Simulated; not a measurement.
Q: Write an input for a single-point calculation of Ra3Mg with PBEsol (scalar-relativistic), a cutoff of 600 eV (density cutoff 5 times that), a Γ-centred 6×6×6 mesh and Gaussian smearing of 0.05 eV, without spin polarisation. Forces, stress and eigenvalues are wanted. The structure:
```
CELL_PARAMETERS angstrom
5.9509802307 0.0000000000 0.0000000000
0.0000000000 5.9509802307 0.0000000000
0.0000000000 0.0000000000 5.9509802307
ATOMIC_POSITIONS crystal
Ra 0.0000000000 0.5000000000 0.5000000000
Ra 0.5000000000 0.5000000000 0.0000000000
Ra 0.5000000000 0.0000000000 0.5000000000
Mg 0.0000000000 0.0000000000 0.0000000000
```

A: 
```yaml
crystal:
  lattice:
    - [5.9509802307, 0.0, 0.0]
    - [0.0, 5.9509802307, 0.0]
    - [0.0, 0.0, 5.9509802307]
  atoms:
    - { symbol: Ra, position: [0.0, 0.5, 0.5] }
    - { symbol: Ra, position: [0.5, 0.5, 0.0] }
    - { symbol: Ra, position: [0.5, 0.0, 0.5] }
    - { symbol: Mg, position: [0.0, 0.0, 0.0] }
basis:
  ecutwfc: 600
  ecutrho_ratio: 5
kpoints:
  mp_grid: { grid: [6, 6, 6] }
hamiltonian:
  xc: pbesol
scf:
  occupations: { method: gaussian, width: 0.05 }
output:
  forces: true
  stress: true
  eigenvalues: true
```

Run as written, it has 70 valence electrons, 7075 plane waves at Γ, 48 symmetry operations and 20 irreducible k-points; it took 8 SCF iterations in all. It took about 23 core-seconds on a shared host.

This is a trial structure made by placing the elements on a prototype's sites, so it needn't be the stable form.
